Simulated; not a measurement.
# Sc3B4Os: settings compared

The input file (plane waves):

```yaml
crystal:
  lattice:
    - [0.0, 4.511578, 0.0]
    - [3.351001, 0.0, 0.0]
    - [1.6755, 2.255789, -6.222884]
  atoms:
    - { symbol: Sc, position: [0.5, 0.0, 0.0] }
    - { symbol: Sc, position: [0.19096, 0.19096, 0.61808] }
    - { symbol: Sc, position: [0.80904, 0.80904, 0.38192] }
    - { symbol: Os, position: [0.0, 0.5, 0.0] }
    - { symbol: B, position: [0.53279, 0.37139, 0.25722] }
    - { symbol: B, position: [0.20999, 0.37139, 0.25722] }
    - { symbol: B, position: [0.46721, 0.62861, 0.74278] }
    - { symbol: B, position: [0.79001, 0.62861, 0.74278] }
  symmetry: { tolerance: 0.0003 }
kpoints:
  mp_grid: { grid: [6, 6, 6], shift: [0, 0, 0] }
magnetization:
  spin_polarized: false
scf:
  occupations: { method: gaussian, width: 0.0777 }
hamiltonian:
  pseudopotentials: { kind: paw }
  xc: lda
basis:
  ecutwfc: 420
output:
  forces: true
  stress: true
  eigenvalues: true
  write_density: true
  write_potential: true
  elf: true
  volumetric_format: npy
relax:
  max_steps: 40
  cell: {}
```

Launch command:

```bash
dft run input.yaml --threads 1 --pin off --max-ram 2560MiB --backend cpu --events-out ev --progress --plain --runs-dir out
```

Origin of the cell: a known structure type with other elements, at an estimated volume, so it need not be a known compound.

Output of this run (shortened):

```
SCF iter   1: F=—  HF=-17986.879179 eV  Δρ=6.98e-3  dr2=3.24e-2
SCF iter   2: F=—  HF=-17986.873680 eV  Δρ=3.91e-3  dr2=9.96e-3  defer=4
SCF iter   3: F=—  HF=-17986.871784 eV  Δρ=5.65e-4  dr2=2.64e-4  defer=4
SCF iter   4: F=—  HF=-17986.871754 eV  Δρ=9.80e-5  dr2=9.34e-6  defer=4
SCF iter   5: F=—  HF=-17986.871753 eV  Δρ=2.10e-5  dr2=4.68e-7  defer=4
SCF iter   6: F=-17986.871752 eV  HF=-17986.871752 eV  Δρ=5.02e-6  dr2=4.32e-8
relax step   1: F+E_penalty+E_count = -17986.871752 eV  Δ(F+E_penalty+E_count) = +0.000e0 eV  max|allowed force component| = 3.513e0 eV/Å  Δτ_max = 0.0000 Å  P = +14.446 GPa  Ω = 94.079 Å³  ( […]
relax step   2: F+E_penalty+E_count = -17987.573832 eV  Δ(F+E_penalty+E_count) = -7.021e-1 eV  max|allowed force component| = 1.659e0 eV/Å  Δτ_max = 0.0536 Å  P = +1.852 GPa  Ω = 99.969 Å³  e […]
relax step   3: F+E_penalty+E_count = -17987.691649 eV  Δ(F+E_penalty+E_count) = -1.178e-1 eV  max|allowed force component| = 6.035e-1 eV/Å  Δτ_max = 0.0229 Å  P = +0.060 GPa  Ω = 100.550 Å³ […]
relax step   4: F+E_penalty+E_count = -17987.714168 eV  Δ(F+E_penalty+E_count) = -2.252e-2 eV  max|allowed force component| = 6.804e-2 eV/Å  Δτ_max = 0.0167 Å  P = +0.211 GPa  Ω = 99.967 Å³ […]
relax step   5: F+E_penalty+E_count = -17987.715186 eV  Δ(F+E_penalty+E_count) = -1.018e-3 eV  max|allowed force component| = 3.808e-2 eV/Å  Δτ_max = 0.0068 Å  P = -0.035 GPa  Ω = 100.167 Å³ […]
relax step   6: F+E_penalty+E_count = -17987.715278 eV  Δ(F+E_penalty+E_count) = -9.223e-5 eV  max|allowed force component| = 2.298e-2 eV/Å  Δτ_max = 0.0043 Å  P = -0.025 GPa  Ω = 100.205 Å³ […]
relax step   7: F+E_penalty+E_count = -17987.715432 eV  Δ(F+E_penalty+E_count) = -1.539e-4 eV  max|allowed force component| = 1.222e-3 eV/Å  Δτ_max = 0.0017 Å  P = -0.006 GPa  Ω = 100.186 Å³ […]
relax step   8: F+E_penalty+E_count = -17987.723134 eV  Δ(F+E_penalty+E_count) = -7.702e-3 eV  max|allowed force component| = 3.489e-3 eV/Å  Δτ_max = 0.0000 Å  P = +0.089 GPa  Ω = 100.186 Å³  stress off target by 2.00e-1 GPa […]
relax step   9: F+E_penalty+E_count = -17987.723131 eV  Δ(F+E_penalty+E_count) = +3.614e-6 eV  max|allowed force component| = 1.018e-3 eV/Å  Δτ_max = 0.0004 Å  P = -0.010 GPa  Ω = 100.242 Å³ […]
relax step  10: F+E_penalty+E_count = -17987.723179 eV  Δ(F+E_penalty+E_count) = -4.792e-5 eV  max|allowed force component| = 1.019e-3 eV/Å  Δτ_max = 0.0000 Å  P = -0.010 GPa  Ω = 100.242 Å³  stress off target by 1.69e-2 GPa […]
SCF 10 converged in 7 iterations: F = -17987.723179 eV  dr2 = 2.45e-14
basis re-selected at this cell: Δ(F+E_penalty+E_count) = -4.792e-5 eV, ΔP = +0.000 GPa vs the last step (what re-selecting the basis moved, of the pressure what is left beyond the Pulay corre […]
SCF converged after 7 iterations
Free energy (F): -17987.723179 eV
Harris-Foulkes:  -17987.723179 eV  (|F-HF|=3.64e-12)
Internal energy: -17987.705378 eV  (E = F + TS)
E sigma→0 (E₀):  -17987.714279 eV
Entropy (-TS):   -0.017800 eV (-2.225 meV/atom)
Fermi energy:    12.544231 eV
--- Per-component energies (eV) ---
  E_band       = -553.041260
  E_kinetic    = 1546.251430
  E_local      = -3882.443469  (includes V_loc(G=0)·N_el)
  E_nonlocal   = 312.547709
  E_hartree    = 1438.276964
  E_xc         = -706.678343
  E_vxc        = -827.399954  (∫ρ·V_xc dr)
  E_paw        = -11767.313181  (= ΣΔE_a)
  E_vpaw       = -578.550855  (= ΣTr[D̂ρ^β])
  E_aug_tail   = -0.000045  (compensation charges beyond the density's cutoff)
  E_ewald      = -4929.807284
  E_core_change = 1.460839  (= ΣΔE_core)
  E_smearing   = -0.017800  (= −TS)
  Σ components = -17987.723179   (vs F -17987.723179, Δ=0.00e0)
--- Forces (eV/Å), atoms counted from 1 ---
  atom   1  Sc    -0.000000     0.000000     0.000000
  atom   2  Sc    -0.000000     0.000000    -0.000019
  atom   3  Sc     0.000000    -0.000000     0.000019
  atom   4  Os    -0.000000     0.000000     0.000000
  atom   5  B      0.000000     0.000643     0.001019
  atom   6  B      0.000000    -0.000643     0.001019
  atom   7  B     -0.000000    -0.000643    -0.001019
  atom   8  B     -0.000000     0.000643    -0.001019
  max |Σ_I F_I| component: 1.73e-17 eV/Å
--- Stress (GPa, compression-positive) ---
       -0.003671      -0.000000      -0.000000
       -0.000000      -0.010153       0.000000
       -0.000000       0.000000      -0.016921
  P = ⅓ Tr σ = -0.0102 GPa (-0.102 kbar)
--- Relaxed structure (8 steps of the walk, 8 accepted, 2 SCFs on fresh bases) ---
  F+E_penalty+E_count = -17987.723179 eV   max|allowed force component| = 1.019e-3 eV/Å   (the final SCF, on the basis selected at the relaxed cell)
  cell:  # Å, volume = 100.2423 Å³
    - [0.0, 4.794754, -1.126e-17]
    - [3.410791, 0.0, -1.370e-7]
    - [1.705395, 2.397377, -6.129567]
  atoms:
    - { symbol: Sc, position: [0.5, 0.0, 0.0] }
    - { symbol: Sc, position: [0.188075, 0.188075, 0.623851] }
    - { symbol: Sc, position: [0.811925, 0.811925, 0.376149] }
    - { symbol: Os, position: [0.0, 0.5, 0.0] }
    - { symbol: B, position: [0.545062, 0.376627, 0.246745] }
    - { symbol: B, position: [0.208192, 0.376627, 0.246745] }
    - { symbol: B, position: [0.454938, 0.623373, 0.753255] }
    - { symbol: B, position: [0.791808, 0.623373, 0.753255] }
```

The same input was run again with these changes:

1. `scf.initial_density.chi_scale` default → 0.3; `scf.occupations.width` 0.0777 → default; `scf.occupations.method` gaussian → tetrahedron_uncorrected
2. `scf.occupations.width` 0.0777 → default; `scf.occupations.method` gaussian → tetrahedron_uncorrected
3. `scf.lower_state_search` default → "off"; `crystal.symmetry` { tolerance: 0.0003 } → { detect: false }
4. `scf.max_iter` default → 3

| run | end | SCF iterations | volume (Å³/atom) | max force component (eV/Å) | gap on mesh (eV) | moment (μB) | ΔE(σ→0) (meV/atom) |
| --- | --- | --- | --- | --- | --- | --- | --- |
| base | converged | 62 | 12.53 | 0.001 | – | – | 0 |
| 1 | converged | 70 | 12.54 | 0.001 | – | – | 7.27 |
| 2 | converged | 63 | 12.54 | 0.001 | – | – | 7.27 |
| 3 | cut by time | 93 | – | – | – | – | – |
| 4 | SCF not converged | 3 | – | – | – | – | – |

Energies are compared only where functional, datasets, charge and starting cell are the same.

Caveats of the base run: no moments, though an odd count or open d shells may carry them; no spin-orbit coupling, though heavy elements are present; the k mesh is coarse if the cell is a metal; the relaxation held the start's symmetry, so the end may be a saddle point.

Run 1: forces and stress under tetrahedra may miss the slope of the energy.
Run 2: forces and stress under tetrahedra may miss the slope of the energy.

The base run took 2 min on 1 thread of Arm Neoverse V1 (shared host), peak memory 0.46 GiB, from the program's own first density.
